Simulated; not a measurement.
ZnCu$_{2}$GeS$_{4}$:
Space group I-4 (No. 82); a = b = 5.307 Å, c = 10.527 Å, α = β = γ = 90.00°

```tsv
atom	site	symmetry	x	y	z
Cu	2a	-4..	0.0000	0.0000	0.0000
Cu	2c	-4..	0.0000	0.5000	0.2500
Zn	2d	-4..	0.5000	0.0000	0.2500
Ge	2b	-4..	0.0000	0.0000	0.5000
S	8g	1	0.2423	0.2499	0.3771
```
(The calculation used a cell of 8 atoms; values per cell refer to that cell.)

Relaxed with r²SCAN.

Problem. Tabulate the valence density and the electron localisation function along the shortest Ge–S contact (2.26 Å), the unnamed program at the r²SCAN level (PAW).

Solution. 

```
distance from Ge (Å)  density (e/Å³)   ELF
--------------------  --------------  ----
0.23                           31.62  0.01
0.34                           15.84  0.02
0.45                            6.68  0.07
0.56                            2.78  0.17
0.68                            1.38  0.29
0.79                            0.88  0.40
0.90                            0.70  0.50
1.01                            0.67  0.64
1.13                            0.70  0.76
1.24                            0.78  0.83
1.35                            0.90  0.86
1.47                            1.04  0.85
1.58                            1.15  0.81
1.69                            1.15  0.69
1.80                            1.00  0.45
1.92                            0.70  0.17
2.03                            0.34  0.03
```

The density is the valence pseudo-density with augmentation charge, so density and ELF within about 1 Å of a nucleus are not all-electron values.

Symmetry was held in the r²SCAN relaxation. The run is not spin-polarised.

Potentials: the later of the program's two PAW sets.
